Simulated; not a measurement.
SnSe:
```cif
data_Se4Sn4
_chemical_formula_sum 'Sn4 Se4'
_space_group_name_H-M_alt 'Cmcm'
_space_group_IT_number 63
_space_group_name_Hall '-C 2c 2'
_cell_length_a 3.87443
_cell_length_b 11.58196
_cell_length_c 6.04928
_cell_angle_alpha 90.000
_cell_angle_beta 90.000
_cell_angle_gamma 90.000
loop_
_atom_site_label
_atom_site_type_symbol
_atom_site_symmetry_multiplicity
_atom_site_Wyckoff_symbol
_atom_site_fract_x
_atom_site_fract_y
_atom_site_fract_z
_atom_site_occupancy
Sn1 Sn 4 c 0.00000 0.15574 0.75000 1
Se1 Se 4 c 0.00000 0.18116 0.25000 1
```
(The calculation used a cell of 4 atoms; values per cell refer to that cell.)

Relaxed with r²SCAN+D4. Plane-wave PAW r²SCAN+D4 gives a gap of 0.55 eV.

What gap does HSE06 give on the same cell (PAW)?

0.88 eV, 0.32 eV more. The hybrid was solved on a coarser mesh and at special points; its gap is the smallest among all of these.

```
k   v1 r²SCAN+D4  c1 r²SCAN+D4  v1 HSE06  c1 HSE06
--  ------------  ------------  --------  --------
Γ          -1.33          2.21       ___       ___
Y          -0.06          0.99       ___       ___
T          -0.52          1.76     -0.53      2.02
Z          -1.69          2.15     -1.78      2.47
S          -1.62          1.80       ___       ___
R          -0.83          1.47       ___       ___
Σ0         -1.21          1.39     -1.28      1.73
A0         -0.79          1.48     -0.82      1.76
```

Top valence (v1) and lowest conduction level (c1) in eV from each method's valence maximum (which need not be a listed point): supply the withheld HSE06 values.


- R, v1 HSE06: -0.87
- R, c1 HSE06: 1.75
- Γ, v1 HSE06: -1.41
- Γ, c1 HSE06: 2.52
- Y, v1 HSE06: -0.05
- Y, c1 HSE06: 1.25
- S, v1 HSE06: -1.71
- S, c1 HSE06: 2.18

Cost on shared cores: the r²SCAN+D4 run (SCF on a 8×8×5 mesh, then bands and DOS) very roughly 4 core-minutes, the HSE06 run (SCF on 6×6×4, then a few points) about 11 core-minutes (a rough figure); the tasks are unlike.

This is a known high-temperature phase of the composition, computed here at zero pressure and temperature. The r²SCAN+D4 relaxation kept the symmetry of its start. At this level the phase is dynamically unstable (imaginary phonons). Spin–orbit coupling is left out wherever it is not named.

Potentials: the later of the program's two PAW sets.
